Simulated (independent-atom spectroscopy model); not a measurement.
**Photoelectron survey of SrIr₂**

Material: SrIr₂, density 12.968 g/cm³ (from a cell in the Crystallography Open Database). Simulated without chemical shifts from Dirac-Slater cross sections, dipole angular factors and TPP-2M paths; analyser transmission is flat. The TPP-2M gap parameter is set to 0, which shortens the paths if the solid is an insulator. At this photon energy non-dipole terms are ignored and TPP-2M is extrapolated. Listed are full shells bound by more than 14 eV, with kinetic energy above 150 eV and area above 1 % of the strongest (a doublet is listed only if both partners pass the cuts on binding and kinetic energy, and then whole if its stronger partner passes 1 %); Auger lines and the 2s levels of N, O and F are left out, and shallow levels are bands in real solids.

Conditions: photon energy 9251.7 eV, 60° between source and analyser.

Peaks as binding energy (eV) (assignment, relative intensity): 48.0 (Ir 5p3/2, 4.8), 60.8 (Ir 4f7/2, 1.4), 63.0 (Ir 5p1/2, 3.0), 63.8 (Ir 4f5/2, 1.1), 95.2 (Ir 5s, 3.2), 270.0 (Sr 3p3/2, 3.1), 280.3 (Sr 3p1/2, 1.7), 296.3 (Ir 4d5/2, 16.7), 311.9 (Ir 4d3/2, 12.9), 358.7 (Sr 3s, 4.3), 495.8 (Ir 4p3/2, 28.5), 577.8 (Ir 4p1/2, 16.8), 691.1 (Ir 4s, 15.3), 1940.0 (Sr 2p3/2, 17.8), 2007.0 (Sr 2p1/2, 9.9), 2040.0 (Ir 3d5/2, 69.8), 2116.0 (Ir 3d3/2, 53.1), 2216.0 (Sr 2s, 20.9), 2551.0 (Ir 3p3/2, 100.0), 2909.0 (Ir 3p1/2, 54.9), 3174.0 (Ir 3s, 42.8).

**Question.** How do the shares of the listed intensity compare with the atomic fractions?

**Answer.** Ir: 88.0 % of the intensity, 66.7 % of the atoms; Sr: 12.0 % of the intensity, 33.3 % of the atoms. Subshell cross sections and mean free paths differ from peak to peak.
